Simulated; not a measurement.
MoCl5:
```
CELL_PARAMETERS angstrom
      6.19714     0.00000     0.00000
      2.95963     2.69968    -8.40552
      2.99208     5.95880     0.00000
ATOMIC_POSITIONS crystal
  Mo 0.89976 0.71801 0.99437
  Mo 0.10024 0.28199 0.00563
  Cl 0.76216 0.45603 0.22991
  Cl 0.23784 0.54397 0.77009
  Cl 0.87870 0.35061 0.77777
  Cl 0.12130 0.64939 0.22223
  Cl 0.57015 0.83929 0.23181
  Cl 0.42985 0.16071 0.76819
  Cl 0.92332 0.06783 0.25507
  Cl 0.07668 0.93217 0.74493
  Cl 0.70195 0.73937 0.76515
  Cl 0.29805 0.26063 0.23485
```
The run started spin-polarised and ended ferromagnetic.

Relaxed with PBEsol. Special points in fractions of this cell's reciprocal vectors: Γ (0.000, 0.000, 0.000); X (0.500, 0.000, 0.000); Y (0.000, 0.500, 0.000); Z (0.000, 0.000, 0.500); R (0.500, 0.500, 0.500); T (0.000, 0.500, 0.500); U (0.500, 0.000, 0.500); V (0.500, 0.500, 0.000).

**Question.** List the band energies nearest the Fermi level at these points for DFT-PBEsol with PAW potentials.

**Answer.** In eV from the Fermi level; about four levels below and three above (degenerate sets whole), none deeper than 8.9 eV; points with the same levels are listed once.

| k | below | above |
|---|---|---|
| Γ ↑ | -1.77 -1.77 -0.21 -0.13 -0.03 | 0.00 0.32 0.35 |
| X ↑ | -1.87 -1.83 -1.67 -0.19 | 0.02 0.05 0.12 |
| Y ↑ | -0.20 -0.09 -0.05 0.00 | 0.17 0.44 2.38 |
| Z ↑ | -1.83 -1.68 -0.20 -0.03 | 0.08 0.20 0.28 |
| R ↑ | -1.74 -1.71 -0.20 -0.10 | 0.08 0.15 0.36 |
| T ↑ | -1.81 -1.75 -0.16 -0.03 | 0.11 0.23 0.27 |
| U ↑ | -1.65 -0.22 -0.12 -0.01 | 0.22 0.30 0.56 |
| V ↑ | -1.88 -1.73 -1.73 -0.22 | 0.01 0.07 0.16 |
| Γ ↓ | -1.82 -1.77 -1.76 -1.75 | 0.37 0.42 0.61 |
| X ↓ | -1.90 -1.90 -1.85 -1.82 -1.66 | 0.42 0.51 0.59 |
| Y ↓ | -1.83 -1.79 -1.75 -1.69 | 0.36 0.45 0.60 |
| Z ↓ | -1.93 -1.92 -1.83 -1.67 | 0.37 0.60 0.64 |
| R ↓ | -1.93 -1.83 -1.74 -1.69 | 0.46 0.46 0.64 |
| T ↓ | -1.97 -1.86 -1.79 -1.74 | 0.50 0.53 0.68 |
| U ↓ | -1.93 -1.83 -1.76 -1.63 | 0.37 0.50 0.60 |
| V ↓ | -1.91 -1.87 -1.73 -1.71 | 0.37 0.53 0.55 |

Space group P-1. The workflow started from a Materials Project entry (that database holds measured and hypothetical structures alike); the Crystallography Open Database files this formula in space group No. 2, but the cells were not matched. Its standing as an ambient phase is unchecked. Symmetry was held in the PBEsol relaxation; whether a distortion lowers the energy is not shown. The final state is ferromagnetic, chosen from 2 collinear starts compared on coarse meshes (ties went to the first, and starts can fall back to one state), not a proven ground state. No Hubbard U is applied. A crystal of weakly bound molecules computed without a dispersion correction: the cell and the soft elastic constants depend strongly on that. Spin–orbit coupling is left out wherever it is not named.

Potentials: the later of the program's two PAW sets.
